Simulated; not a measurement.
**Formation energy of AcSe in the zincblende structure**

The computed numbers are results of PBE, scalar-relativistic (no spin polarisation) in a plane-wave PAW code at 600 eV, 10×10×10 k-mesh, Gaussian smearing of 0.05 eV; PAW files: the program's generated set soft_2.

The start was a prototype's sites filled with these elements, not a measured cell.

The structure is cubic, space group F-43m (No. 216). Conventional cell: a = 7.026 Å, b = 7.026 Å, c = 7.026 Å, α = 90.00°, β = 90.00°, γ = 90.00°. Ac (site symmetry -43m) has 4 Se at 3.04 Å as nearest neighbours. Se (site symmetry -43m) is surrounded by 4 Ac at 3.04 Å. (Shells end 15 % past the nearest neighbour.)

The elements were computed in their standard states with the same datasets, cutoff and functional (metals past bismuth relaxed, though not below 94.5 % of their measured volumes, the rest of the way estimated from pressure and bulk modulus). Absolute energies hang on the potentials; compare differences alone.

Energy of the relaxed cell (2 atoms, smearing extrapolated to zero): -21506.440 eV. Elements, in eV/atom: Ac -16034.583, Se -5469.080.

Problem. What is the formation energy?

Solution. [-21506.440 − (1 × -16034.583 + 1 × -5469.080)] / 2 = -1.39 eV/atom, or -134 kJ per mole of atoms.

The value is for 0 K, without zero-point energy. Uncorrected semilocal values for oxides, chalcogenides and halides often miss by tenths of an eV an atom. A negative value shows stability against the elements alone, not against other compounds or structures.

With 37 valence electrons in the calculation's cell and no magnetic order, the bands, two electrons each, can't all be full or empty: band theory demands a metal. A formal count (Ac³⁺, Se²⁻) leaves 1 electron a formula unit beyond the anions' closed shells. It goes into the bands above the anion p states, which fits the metal found.

No spin–orbit coupling, a notable omission for heavy elements. Spin polarisation wasn't tried.

Run times: 8 of the runs behind this (PBE single point; inputs of 2 atoms) took 13 to 61 s of wall time each (median 15 s), on 2 threads (processor not recorded). The program was a development build.
